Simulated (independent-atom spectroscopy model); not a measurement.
# X-ray reflectivity of NiO / In / GaAs / InP / Al₂O₃

Calculated: specular X-ray reflectivity by Parratt recursion with Névot-Croce roughness and Henke factors; no beam divergence or background; θ is the grazing angle of incidence, not 2θ. Photon energy 6930.3 eV; layers from the top.

| layer | density (g/cm³) | thickness (nm) | roughness of its top (nm) |
| --- | --- | --- | --- |
| NiO | 5.84 | 3.38 | 0.5 |
| In | 7.23 | 2.17 | 0.72 |
| GaAs | 4.96 | 14.6 | 0.25 |
| InP | 4.19 | 2.91 | 0.26 |
| Al₂O₃ | 3.95 | substrate | 0.62 |

(θ (°), log₁₀ R): (0.100, -0.01), (0.150, -0.02), (0.200, -0.02), (0.250, -0.03), (0.300, -0.06), (0.350, -0.21), (0.400, -0.58), (0.450, -0.89), (0.500, -0.96), (0.550, -1.16), (0.600, -1.48), (0.650, -1.68), (0.700, -1.75), (0.750, -1.93), (0.800, -2.30), (0.850, -2.73), (0.900, -2.88), (0.950, -3.01), (1.000, -3.47), (1.050, -4.35), (1.100, -3.66), (1.150, -3.40), (1.200, -3.42), (1.250, -3.48), (1.300, -3.40), (1.350, -3.30), (1.400, -3.29), (1.450, -3.37), (1.500, -3.49), (1.550, -3.62), (1.600, -3.70), (1.650, -3.78), (1.700, -3.91), (1.750, -4.14), (1.800, -4.51), (1.850, -4.91), (1.900, -4.97), (1.950, -5.02), (2.000, -5.34), (2.050, -5.35), (2.100, -4.87), (2.150, -4.64), (2.200, -4.62), (2.250, -4.76), (2.300, -4.85), (2.350, -4.76), (2.400, -4.68), (2.450, -4.73), (2.500, -4.93), (2.550, -5.25), (2.600, -5.47), (2.650, -5.48), (2.700, -5.55), (2.750, -5.86), (2.800, -6.46), (2.850, -6.57), (2.900, -6.30), (2.950, -6.33), (3.000, -6.34), (3.050, -6.01)

The reflectivity stays below one half from 0.4° on. Away from its ends the grid shows 6 minima deeper than 0.02 in log₁₀ R, and log₁₀ R is -6.0 at 3.05°.
